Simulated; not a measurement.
**RaAu3 in the BiF3-type structure**

The computed numbers are results of PBEsol, scalar-relativistic (no spin polarisation) in a plane-wave PAW code at 600 eV, Γ-centred 8×8×8 mesh, 0.05 eV Gaussian smearing; PAW files: the program's generated set soft_2.

```
Ra Au
1.0
     0.00000    3.67793    3.67793
     3.67793    0.00000    3.67793
     3.67793    3.67793    0.00000
Ra Au
1 3
Cartesian
  0.0000 0.0000 0.0000
  3.6779 3.6779 3.6779
  1.8390 1.8390 1.8390
  5.5169 5.5169 5.5169
```

The cell came from substitution into a structure type; no database entry of this phase was matched, which doesn't show that none exists.

The cell is relaxed to zero pressure at this level.

The cell has space group Fm-3m (read at 0.01 Å). In it the stress is 0.00, 0.00, 0.00, 0.00, 0.00, 0.00 GPa and the largest force component 0.000 eV/Å. Each change below starts from this cell, without further relaxation. Stress is in GPa, positive in compression, in the order xx, yy, zz, yz, xz, xy; energies are counted from the cell above and are free energies with the smearing's entropy, which match forces and stress in a metal.

Problem. What happens when atom 4 (Au) is moved by 0.02 Å along y?

Solution. The energy changes by 0.3 meV per cell, and the force on it along the shift is -0.0278 eV/Å (−F/u = 1.39 eV/Å²). Stress: 0.00, 0.00, 0.00, 0.00, 0.25, 0.00.
```tsv
atom	Fx (eV/Å)	Fy	Fz
Ra1	0.000	0.048	0.000
Au2	0.000	-0.008	0.000
Au3	0.000	-0.012	0.000
Au4	0.000	-0.028	0.000
```

Problem. What stress follows from an engineering strain of -1 % in xz, atoms carried along?

Solution. 0.00, 0.00, 0.00, 0.00, 0.13, 0.00 GPa; the energy changes by 0.4 meV per cell.
| atom | Fx (eV/Å) | Fy | Fz |
| --- | --- | --- | --- |
| Ra1 | 0.000 | 0.000 | 0.000 |
| Au2 | 0.000 | 0.000 | 0.000 |
| Au3 | 0.000 | 0.078 | 0.000 |
| Au4 | 0.000 | -0.078 | 0.000 |
The change of the stress over the strain gives a clamped-atom stiffness of about 13.3 GPa for this component.

Scalar-relativistic only: spin–orbit splittings of the heavy atoms' levels are missing.

Time and hardware: 3 timed runs behind this (PBEsol single point; inputs of 4 atoms) took 18 to 23 s of wall time each, on 4 threads (processor not recorded). The program was a development build.
